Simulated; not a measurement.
Input file for the program:

Input:
```yaml
crystal:
  lattice:
    - [4.5874873596, 0.0, 0.0]
    - [0.0, 2.7018777273, 0.0]
    - [0.0, 0.0, 5.1507055475]
  atoms:
    - { symbol: W, position: [0.25, 0.0, 0.8659597116] }
    - { symbol: W, position: [0.75, 0.0, 0.1340402884] }
    - { symbol: Ag, position: [0.25, 0.5, 0.3614875446] }
    - { symbol: Ag, position: [0.75, 0.5, 0.6385124554] }
kpoints:
  mp_grid: { grid: [7, 11, 6] }
  band_path:
    path:
      - [[0.0, 0.0, 0.0], [0.5, 0.0, 0.0], [0.5, 0.5, 0.0], [0.0, 0.5, 0.0], [0.0, 0.0, 0.0], [0.0, 0.0, 0.5], [0.5, 0.0, 0.5], [0.5, 0.5, 0.5], [0.0, 0.5, 0.5], [0.0, 0.0, 0.5]]  # Γ-X-S-Y-Γ-Z-U-R-T-Z
      - [[0.5, 0.0, 0.0], [0.5, 0.0, 0.5]]  # X-U
      - [[0.0, 0.5, 0.0], [0.0, 0.5, 0.5]]  # Y-T
      - [[0.5, 0.5, 0.0], [0.5, 0.5, 0.5]]  # S-R
    npoints: 6
basis: { xc_grid: 2 }
hamiltonian:
  xc: pbesol
  pseudopotentials: { paw: { folder: ./paw }, kind: paw_fr }
magnetization: { noncollinear: true, spin_orbit: true }
scf:
  n_extra_bands: 12
  convergence: { dr2_threshold: 0.0000000001 }
  occupations: { method: gaussian, width: 0.05 }
output: { eigenvalues: true }
```

Output (shortened):

```
Pseudopotential: W, paw, valence charge 14
Pseudopotential: Ag, paw, valence charge 19
Functional definition: PBEsol
non-collinear run that drives no moment, with spin-orbit …
Crystal: 4 atoms, lattice volume = 63.842 Å³
Basis set: ecut = 420 eV, 1267 PW (Γ), exchange–correlation on 64×40×72 points (8 copies of the dense FFT grid, shifted against one another)
Bands: 78, of which v1, the nominal top of the filled ones, is band 66 counted from 1 (65 counted from 0)
Symmetry: 8 space group operations + 8 with time reversal
k-points: 96 of 462
Projection manifold: j_resolved (fully-relativistic pseudo-atomic orbitals)
SCF iter   1: F=—  HF=-35611.439289 eV  |F-HF|=—  |Δ(HF+E_count)|=         —  Δρ=8.07e-2  dr2=3.95e0  dr2_m=0.00e0 (ungated)  ethr=3.10e-3  |M|=0.00e0 ∫|m|=0.00e0 μB  |m|>n=0.0e0 m-floor=0.0e0 τ_xc=0.0e0  β_m=0.30  ⟨swp⟩=5.8  Hψ=15581  notcnv=0  defer=44
preconditioner: auto → Kerker (q_TF=auto, 2.743 Å⁻¹)
spin=Noncollinear: Kerker preconditioning applied to the charge; magnetization (m_x, m_y, m_z) channels mix plain (no charge-response kernel on spin).
SCF iter   2: F=—  HF=-35610.775158 eV  |F-HF|=—  |Δ(HF+E_count)|=   6.64e-1  Δρ=5.35e-2  dr2=1.70e0  dr2_m=0.00e0 (ungated)  ethr=3.10e-3  |M|=0.00e0 ∫|m|=0.00e0 μB  |m|>n=0.0e0 m-floor=0.0e0 τ_xc=0.0e0  β_m=0.57  ⟨swp⟩=2.0  Hψ=4627  notcnv=0  defer=498
SCF iter   3: F=—  HF=-35610.205875 eV  |F-HF|=—  |Δ(HF+E_count)|=   5.69e-1  Δρ=1.19e-2  dr2=7.26e-2  dr2_m=0.00e0 (ungated)  ethr=2.58e-3  |M|=0.00e0 ∫|m|=0.00e0 μB  |m|>n=0.0e0 m-floor=0.0e0 τ_xc=0.0e0  β_m=0.65  ⟨swp⟩=2.0  Hψ=5409  notcnv=0  defer=498
SCF iter   4: F=—  HF=-35610.187700 eV  |F-HF|=—  |Δ(HF+E_count)|=   1.82e-2  Δρ=2.98e-3  dr2=3.20e-3  dr2_m=0.00e0 (ungated)  ethr=1.10e-4  |M|=0.00e0 ∫|m|=0.00e0 μB  |m|>n=0.0e0 m-floor=0.0e0 τ_xc=0.0e0  β_m=0.82  ⟨swp⟩=2.1  Hψ=6471  notcnv=0  defer=490
SCF iter   5: F=—  HF=-35610.188156 eV  |F-HF|=—  |Δ(HF+E_count)|=   4.56e-4  Δρ=3.80e-4  dr2=7.13e-5  dr2_m=0.00e0 (ungated)  ethr=4.84e-6  |M|=0.00e0 ∫|m|=0.00e0 μB  |m|>n=0.0e0 m-floor=0.0e0 τ_xc=0.0e0  β_m=0.91  ⟨swp⟩=2.8  Hψ=6541  notcnv=0  defer=490
SCF iter   6: F=—  HF=-35610.188158 eV  |F-HF|=—  |Δ(HF+E_count)|=   2.28e-6  Δρ=1.10e-4  dr2=8.98e-6  dr2_m=0.00e0 (ungated)  ethr=1.08e-7  |M|=0.00e0 ∫|m|=0.00e0 μB  |m|>n=0.0e0 m-floor=0.0e0 τ_xc=0.0e0  β_m=0.96  ⟨swp⟩=2.0  Hψ=5348  notcnv=0  defer=490
SCF iter   7: F=—  HF=-35610.188154 eV  |F-HF|=—  |Δ(HF+E_count)|=   4.03e-6  Δρ=2.59e-5  dr2=5.80e-7  dr2_m=0.00e0 (ungated)  ethr=1.36e-8  |M|=0.00e0 ∫|m|=0.00e0 μB  |m|>n=0.0e0 m-floor=0.0e0 τ_xc=0.0e0  β_m=0.98  ⟨swp⟩=2.3  Hψ=4866  notcnv=0  defer=490
SCF iter   8: F=—  HF=-35610.188154 eV  |F-HF|=—  |Δ(HF+E_count)|=   3.42e-7  Δρ=3.85e-6  dr2=9.15e-9  dr2_m=0.00e0 (ungated)  ethr=8.79e-10  |M|=0.00e0 ∫|m|=0.00e0 μB  |m|>n=0.0e0 m-floor=0.0e0 τ_xc=0.0e0  β_m=0.99  ⟨swp⟩=2.0  Hψ=5089  notcnv=0  defer=490
SCF iter  10: F=-35610.188154 eV  HF=-35610.188154 eV  |F-HF|=7.28e-12  |Δ(HF+E_count)|=  9.46e-11  Δρ=1.37e-7  dr2=1.72e-11  dr2_m=0.00e0 (ungated)  ethr=1.00e-12  |M|=0.00e0 ∫|m|=0.00e0 μB  |m|>n=0.0e0 m-floor=0.0e0 τ_xc=0.0e0  ⟨swp⟩=7.6  Hψ=10589  notcnv=0
SCF 1 converged in 10 iterations: F = -35610.188154 eV  dr2 = 1.72e-11
NSCF: frozen V_eff on 76 k-points
SCF converged after 10 iterations
Magnetization: |M| = 0.0000 μB,  M = (+0.0000, +0.0000, +0.0000) μB
Absolute magnetization: 0.0000 μB (∫|m|)
  site 0: m = (+0.0000, +0.0000, +0.0000) μB, |m| = 0.0000 μB  (R = 1.10 Å)
  site 1: m = (+0.0000, +0.0000, +0.0000) μB, |m| = 0.0000 μB  (R = 1.10 Å)
  site 2: m = (+0.0000, +0.0000, +0.0000) μB, |m| = 0.0000 μB  (R = 1.11 Å)
  site 3: m = (+0.0000, +0.0000, +0.0000) μB, |m| = 0.0000 μB  (R = 1.11 Å)
Free energy (F): -35610.188154 eV
Harris-Foulkes:  -35610.188154 eV  (|F-HF|=7.28e-12)
Internal energy: -35610.183184 eV  (E = F + TS)
E sigma→0 (E₀):  -35610.185669 eV
Entropy (-TS):   -0.004970 eV (-1.243 meV/atom)
Fermi energy:    20.399177 eV
--- Per-component energies (eV) ---
  E_band       = -600.790998
  E_kinetic    = 1773.416545
  E_local      = -5309.964546  (includes V_loc(G=0)·N_el)
  E_nonlocal   = 16.169465
  E_hartree    = 2550.958461
  E_xc         = -847.630618
  E_vxc        = -863.813884  (∫ρ·V_xc dr)
  E_paw        = -24717.540402  (= ΣΔE_a)
  E_vpaw       = -1318.516755  (= ΣTr[D̂ρ^β])
  E_aug_tail   = 0.001061  (compensation charges beyond the density's cutoff)
  E_ewald      = -9076.696940
  E_core_change = 1.103791  (= ΣΔE_core)
  E_smearing   = -0.004970  (= −TS)
  E_closure    = 0.000000  (closes the sum)
  Σ components = -35610.188154   (vs F -35610.188154, Δ=0.00e0)
  [band-id]    e_kinetic+e_local+e_nonlocal+2·e_hartree+e_vxc+e_vpaw+e_augmentation_tail = -600.791193   (vs E_band -600.790998, Δ=-1.94e-4)
--- Band table (eV; the first three rows and the last of 96) ---
  k-point 0: bands = ["-72.2077", "-72.2077", "-72.1926", "-72.1926", "-53.2896", "-53.2896", "-53.2107", "-53.2107", "-39.2352", "-39.2352", "-39.1939", "-39.1939", "-34.1642", "-34.1642", "-34.0777", "-34.0777", "-34.0364", "-34.0364", "-34.0114", …
  k-point 1: bands = ["-72.2077", "-72.2077", "-72.1926", "-72.1926", "-53.2897", "-53.2897", "-53.2107", "-53.2107", "-39.2352", "-39.2352", "-39.1938", "-39.1938", "-34.1640", "-34.1640", "-34.0776", "-34.0776", "-34.0364", "-34.0364", "-34.0114", …
  k-point 2: bands = ["-72.2077", "-72.2077", "-72.1926", "-72.1926", "-53.2897", "-53.2897", "-53.2107", "-53.2107", "-39.2352", "-39.2352", "-39.1937", "-39.1937", "-34.1637", "-34.1637", "-34.0773", "-34.0773", "-34.0363", "-34.0363", "-34.0114", …
  k-point 95: bands = ["-72.1872", "-72.1872", "-72.1839", "-72.1839", "-53.1895", "-53.1895", "-53.1723", "-53.1723", "-39.2574", "-39.2574", "-39.2489", "-39.2489", "-34.1680", "-34.1680", "-34.1647", "-34.1647", "-34.0946", "-34.0946", "-34.0766", …
```

Cost: roughly 120 core-seconds on shared cores.

Space group Pmma. The start of the workflow was typed in or built on a structure type; neither database checked (COD, Materials Project) lists it. Its standing as an ambient phase is unchecked. Symmetry was held in the PBEsol relaxation. At this level the phase is dynamically unstable (imaginary phonons). The run is not spin-polarised. Its formation energy is positive at this level, so the cell may be metastable or incomplete.

Potentials: the earlier of the program's two PAW sets. The files were generated under PBE; for other functionals the program regenerates the frozen cores, and for LDA and PBEsol the local potential too.

The program is a plane-wave DFT code.
